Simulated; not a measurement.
Input file for the program:

Input:
```yaml
crystal:
  lattice:
    - [2.4089315295, -5.6867332078, 0.0]
    - [2.4089315295, 5.6867332078, 0.0]
    - [0.0, 0.0, 4.049108929]
  atoms:
    - { symbol: Sr, position: [0.3608893633, 0.6391106367, 0.75] }
    - { symbol: Sr, position: [0.6391106367, 0.3608893633, 0.25] }
    - { symbol: Si, position: [0.0639552911, 0.9360447089, 0.75] }
    - { symbol: Si, position: [0.9360447089, 0.0639552911, 0.25] }
kpoints:
  mp_grid: { grid: [9, 9, 10] }
hamiltonian:
  xc: pbe
  pseudopotentials: { kind: paw }
scf:
  occupations: { method: fermi_dirac, width: 0.1 }
phonons:
  method: dfpt
  response_accuracy: low
  eigenvectors: true
  rigid_motions: translations
```

Output (shortened):

```
Pseudopotential: Sr, paw, valence charge 10
Pseudopotential: Si, paw, valence charge 4
Functional definition: PBE
Crystal: 4 atoms, lattice volume = 110.937 Å³
Basis set: ecut = 420 eV, 2167 PW (Γ), exchange–correlation on 90×90×60 points (8 copies of the dense FFT grid, shifted against one another)
Bands: 18, of which v1, the nominal top of the filled ones, is band 14 counted from 1 (13 counted from 0)
Symmetry: 8 space group operations
k-points: 150 of 810 (irreducible under 4 space group operations, time reversal used)
SCF iter   1: F=—  HF=-8361.976884 eV  |F-HF|=—  |Δ(HF+E_count)|=         —  Δρ=2.09e-3  dr2=1.39e-2  ethr=1.77e-3  ⟨swp⟩=8.1  Hψ=18003  notcnv=0
preconditioner: auto → Kerker (q_TF=auto, 2.169 Å⁻¹)
SCF iter   2: F=—  HF=-8361.976303 eV  |F-HF|=—  |Δ(HF+E_count)|=   5.81e-4  Δρ=1.32e-3  dr2=5.75e-3  ethr=4.96e-5  ⟨swp⟩=2.7  Hψ=5771  notcnv=0
SCF iter   3: F=—  HF=-8361.975152 eV  |F-HF|=—  |Δ(HF+E_count)|=   1.15e-3  Δρ=3.60e-4  dr2=1.04e-4  ethr=2.06e-5  ⟨swp⟩=2.0  Hψ=3616  notcnv=0
SCF iter   4: F=—  HF=-8361.975137 eV  |F-HF|=—  |Δ(HF+E_count)|=   1.49e-5  Δρ=1.28e-4  dr2=1.06e-5  ethr=3.72e-7  ⟨swp⟩=2.0  Hψ=4620  notcnv=0
SCF iter   5: F=—  HF=-8361.975140 eV  |F-HF|=—  |Δ(HF+E_count)|=   2.39e-6  Δρ=1.97e-5  dr2=5.39e-7  ethr=3.78e-8  ⟨swp⟩=2.5  Hψ=4915  notcnv=0
SCF iter   6: F=—  HF=-8361.975138 eV  |F-HF|=—  |Δ(HF+E_count)|=   1.43e-6  Δρ=5.79e-6  dr2=6.14e-8  ethr=1.93e-9  ⟨swp⟩=2.6  Hψ=4713  notcnv=0
SCF iter   7: F=—  HF=-8361.975138 eV  |F-HF|=—  |Δ(HF+E_count)|=   1.56e-8  Δρ=2.20e-6  dr2=7.99e-9  ethr=2.19e-10  ⟨swp⟩=2.1  Hψ=3178  notcnv=0
SCF iter   8: F=—  HF=-8361.975138 eV  |F-HF|=—  |Δ(HF+E_count)|=   2.80e-9  Δρ=4.05e-7  dr2=3.96e-10  ethr=2.85e-11  ⟨swp⟩=2.3  Hψ=3840  notcnv=0
SCF iter  10: F=-8361.975138 eV  HF=-8361.975138 eV  |F-HF|=3.64e-12  |Δ(HF+E_count)|=  3.64e-12  Δρ=3.73e-8  dr2=2.54e-12  ethr=1.00e-12  ⟨swp⟩=7.6  Hψ=15124  notcnv=0
SCF 1 converged in 10 iterations: F = -8361.975138 eV  dr2 = 2.54e-12
DFPT response loops at Γ: preconditioner auto → Kerker (q_TF=auto, 2.169 Å⁻¹) (partly filled bands, converged f_vac=0.000) …
SCF converged after 10 iterations
Free energy (F): -8361.975138 eV
Harris-Foulkes:  -8361.975138 eV  (|F-HF|=3.64e-12)
Internal energy: -8361.922651 eV  (E = F + TS)
E sigma→0 (E₀):  -8361.948894 eV
Entropy (-TS):   -0.052488 eV (-13.122 meV/atom)
Fermi energy:    7.783736 eV
--- Per-component energies (eV) ---
  E_band       = -180.207621
  E_kinetic    = 570.059354
  E_local      = -1372.106022  (includes V_loc(G=0)·N_el)
  E_nonlocal   = 454.781497
  E_hartree    = 335.051111
  E_xc         = -456.837695
  E_vxc        = -417.418701  (∫ρ·V_xc dr)
  E_paw        = -6414.314676  (= ΣΔE_a)
  E_vpaw       = -85.625989  (= ΣTr[D̂ρ^β])
  E_aug_tail   = 0.000011  (compensation charges beyond the density's cutoff)
  E_ewald      = -1478.556231
  E_smearing   = -0.052488  (= −TS)
  E_closure    = 0.000000  (closes the sum)
  Σ components = -8361.975138   (vs F -8361.975138, Δ=0.00e0)
  [band-id]    e_kinetic+e_local+e_nonlocal+2·e_hartree+e_vxc+e_vpaw+e_augmentation_tail = -180.207628   (vs E_band -180.207621, Δ=-6.41e-6)
--- Band table (eV; the first three rows and the last of 150) ---
  k-point 0: bands = ["-27.7543", "-27.7062", "-10.0355", "-9.8309", "-9.7731", "-9.7571", "-9.6486", "-9.6084", "-1.9486", "2.5895", "5.5453", "5.5890", "5.9566", "7.3597", "8.8123", "8.8392", "10.2806", "10.8004"]
  k-point 1: bands = ["-27.7521", "-27.7064", "-10.0245", "-9.8269", "-9.7741", "-9.7719", "-9.6557", "-9.6331", "-1.8569", "2.5766", "5.3334", "5.6127", "5.6342", "7.9719", "8.5216", "8.8244", "10.2625", "10.4507"]
  k-point 2: bands = ["-27.7461", "-27.7072", "-9.9932", "-9.8171", "-9.8161", "-9.7691", "-9.6974", "-9.6771", "-1.5859", "2.4028", "4.6124", "5.6858", "5.8700", "7.8913", "8.5394", "8.7494", "9.5897", "10.0238"]
  k-point 149: bands = ["-27.7197", "-27.7197", "-10.0341", "-10.0341", "-9.7754", "-9.7754", "-9.6809", "-9.6809", "0.3020", "0.3020", "4.7854", "4.7854", "6.5840", "6.5840", "8.8471", "8.8471", "10.0171", "10.0171"]
--- Phonons (Γ-DFPT): 6 representative perturbations + reference, on 150 of 810 k-points (Σ response iterations 18) ---
  ASR residual: 1.410e-4 → 0.000e0 eV/Å²; symmetrization residual: 3.041e-5 eV/Å²
  ASR residual per site (eV/Å²): 1.41e-4 1.41e-4 4.24e-5 4.24e-5
  Γ frequencies (cm⁻¹): 0.00 0.00 0.00 106.84 110.37 126.34 160.04 168.95 182.78 197.37 324.50 334.61
  non-analytic LO–TO correction: not included (Born effective charges unavailable; polar crystals: no LO–TO splitting at Γ)
```

Cost: roughly 4 core-minutes on shared cores.

Space group Cmcm. The workflow started from a Materials Project entry (that database holds measured and hypothetical structures alike); the Crystallography Open Database files this formula in space group No. 63, but the cells were not matched. Whether it is the stable phase at ambient conditions was not checked. The PBE relaxation kept the symmetry of its start; of distortions, only those at the zone centre were tested. As this level gives no gap, phonon frequencies hold no LO–TO term and depend on the k-mesh and smearing (Fermi–Dirac, 0.1 eV here). Spin–orbit coupling is left out wherever it is not named.

Potentials: the later of the program's two PAW sets.

The program is a plane-wave DFT code.
